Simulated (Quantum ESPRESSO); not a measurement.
# Strain and stress in Ti4NO6F

Calculated results; nothing here was measured. They come from pw.x of Quantum ESPRESSO 7.5, a plane-wave density functional program, with PseudoDojo standard norm-conserving files (v0.5 for PBE, v0.4.1 for LDA and PBEsol). The cells are made up: elements, strain and atom displacements were drawn at random, and nothing was relaxed. There is no spin polarisation, spin-orbit coupling or dispersion term.

The cell has 12 sites of a fluorite lattice. Sites 1 to 4 hold Ti Ti Ti Ti; sites 5 to 12 hold N O O O O O F O. Cell vectors in Å: (4.787, -0.006, -0.007); (-0.006, 4.762, 0.025); (-0.007, 0.025, 4.810). Settings: PBE, cutoff 1143 eV, 5 x 5 x 5 k mesh shifted by half a step, Fermi-Dirac smearing of 0.025 eV.

Each run adds a shear xy (given as the tensor component) to one cell, with the atoms carried along; the vectors above are those of run 4. Stress is positive in tension and P is minus a third of its trace. E is the free energy for each atom above the lowest run shown. The last column is band 49 less band 48 at Gamma, from a band step after each run.

| run | strain (%) | s_xx (GPa) | s_yy (GPa) | s_zz (GPa) | s_xy (GPa) | P (GPa) | E (meV/atom) | level step at Gamma (eV) |
| --- | --- | --- | --- | --- | --- | --- | --- | --- |
| 1 | -1.83 | -12.93 | -14.84 | -9.33 | -2.83 | 12.37 | 4.22 | 0.738 |
| 3 | -1.34 | -12.75 | -14.66 | -9.14 | -2.28 | 12.19 | 2.66 | 0.734 |
| 4 | 0.11 | -12.49 | -14.38 | -8.86 | -0.73 | 11.91 | 0.00 | 0.723 |
| 5 | 1.33 | -12.59 | -14.46 | -8.99 | 0.58 | 12.01 | 0.04 | 0.719 |
| 6 | 1.96 | -12.76 | -14.62 | -9.19 | 1.27 | 12.19 | 0.86 | 0.720 |
| 7 | 2.36 | -12.92 | -14.77 | -9.37 | 1.72 | 12.35 | 1.73 | 0.720 |
| 2 | -1.59 | ? | ? | ? | ? | ? | ? | ? |

A rerun of one of these cells at 1437 eV and k mesh 7 x 7 x 7 moved values by no more than 0.002 eV in the cell's energy, 0.06 GPa in stress and 0.006 eV/Å in force.

## Worked fit

A parabola through the six runs shown gives s_xy = -0.85 + 1.08 e + 0.003 e² GPa, with e in per cent and a scatter of 0.02 GPa. The slope is a stiffness of 108 ± 2 GPa for each unit of this strain at e = 0, twice a shear constant under the stress shown, since the tensor component is half the shear angle. The atoms are clamped, and relaxing them would in general lower it. The error is the larger of the fit's own and the change that a cubic makes, rounded up.

## Withheld run

Question: what s_xy should run 2 give?

The fit gives -2.56 GPa. The calculation gave -2.56 GPa.

| run | strain (%) | s_xx (GPa) | s_yy (GPa) | s_zz (GPa) | s_xy (GPa) | P (GPa) | E (meV/atom) | level step at Gamma (eV) |
| --- | --- | --- | --- | --- | --- | --- | --- | --- |
| 2 | -1.59 | -12.83 | -14.74 | -9.23 | -2.56 | 12.26 | 3.38 | 0.736 |